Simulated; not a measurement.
CsCl:
```xyz
2
Lattice="0.0000 3.5385 3.5385 3.5385 0.0000 3.5385 3.5385 3.5385 0.0000" Properties=species:S:1:pos:R:3 pbc="T T T"
Cs     0.0000     0.0000     0.0000
Cl     3.5385     3.5385     3.5385
```

Relaxed with PBE. Special points in fractions of this cell's reciprocal vectors: Γ (0.000, 0.000, 0.000); X (0.500, 0.000, 0.500); U (0.625, 0.250, 0.625); K (0.375, 0.375, 0.750); L (0.500, 0.500, 0.500); W (0.500, 0.250, 0.750).

List the band energies nearest the valence-band maximum at these points for DFT-PBE with PAW potentials.

In eV from the valence-band maximum; about four levels below and three above (degenerate sets whole), none deeper than 8.9 eV; points with the same levels are listed once.

| k | below | above |
|---|---|---|
| Γ | -5.72 -5.72 -5.72 -0.01 -0.01 -0.01 | 4.84 7.01 7.01 7.01 |
| X | -5.87 -5.87 -0.02 0.00 0.00 | 5.54 7.24 8.86 |
| U | -5.82 -0.24 -0.15 -0.03 | 6.20 7.84 7.95 |
| L | -5.73 -5.73 -0.59 -0.32 -0.32 | 6.88 7.67 8.62 8.62 |
| W | -5.75 -0.36 -0.03 -0.03 | 6.84 6.84 7.94 |

Space group Fm-3m (rock salt). The workflow started from a Materials Project entry (that database holds measured and hypothetical structures alike); the Crystallography Open Database files this formula in space group No. 225, but the cells were not matched. It is not the phase usual at ambient conditions (space group No. 221). Symmetry was held in the PBE relaxation; its stability against distortions is not shown here. Scalar-relativistic: spin–orbit coupling is off unless named, which matters more the heavier the elements.

Potentials: the later of the program's two PAW sets.
